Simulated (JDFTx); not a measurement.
System: AlIr(111) (Pm-3m bulk; lattice of mp-1885, not re-optimised at this level), 1x1 cell of 11 atoms in 11 planes (Ir outermost, slab composition Al5Ir6), area 15.53 Å² a face, 8.3 Å between the outermost planes in a cell 24.6 Å high; k mesh 6×6×1, Fermi width 0.01 Ha, no spin polarisation. Whether this polymorph is the ambient one wasn't checked.

Profiles through the double layer of this slab, charged, in CANDLE, water, 1 M NaF; PBE, GBRV ultrasoft potentials, plane waves to 20/100 Ha, JDFTx (a modified build). z is the height above the outermost atoms, φ the plane-averaged electrostatic potential energy of an electron (zero in the bulk liquid), ρ_b the bound charge of solvent and ions, s the cavity shape function (0 in the solid, 1 in the liquid).

| z (Å) | n (e/Å³) | s | φ (eV) | ρ_b (10⁻³ e/Å³) |
|---|---|---|---|---|
| 0.85 | 0.1746 | 0.00 | -1.185 | -0.02 |
| 1.30 | 0.0436 | 0.00 | -0.847 | -0.62 |
| 1.76 | 0.0117 | 0.01 | -0.265 | -3.70 |
| 2.21 | 0.0032 | 0.09 | -0.044 | -1.65 |
| 2.67 | 0.0008 | 0.33 | -0.022 | 0.46 |
| 3.12 | 0.0002 | 0.63 | -0.016 | 0.20 |
| 3.58 | 0.0001 | 0.88 | -0.013 | 0.05 |
| 4.04 | 0.0000 | 0.99 | -0.011 | 0.01 |
| 4.49 | 0.0000 | 1.00 | -0.010 | 0.00 |
| 4.95 | 0.0000 | 1.00 | -0.008 | 0.00 |
| 5.40 | 0.0000 | 1.00 | -0.007 | 0.00 |
| 5.86 | 0.0000 | 1.00 | -0.006 | 0.00 |
| 6.31 | 0.0000 | 1.00 | -0.005 | 0.00 |
| 6.77 | 0.0000 | 1.00 | -0.005 | 0.00 |
| 7.22 | 0.0000 | 1.00 | -0.004 | 0.00 |
| 7.68 | 0.0000 | 1.00 | -0.003 | 0.00 |

Is the electrode positively or negatively charged, and roughly by how much?

Positively: σ = 3.9 μC/cm² per face. The liquid's bound charge is of the opposite sign overall, and far from the surface φ decays with the screening length (3.0 Å).
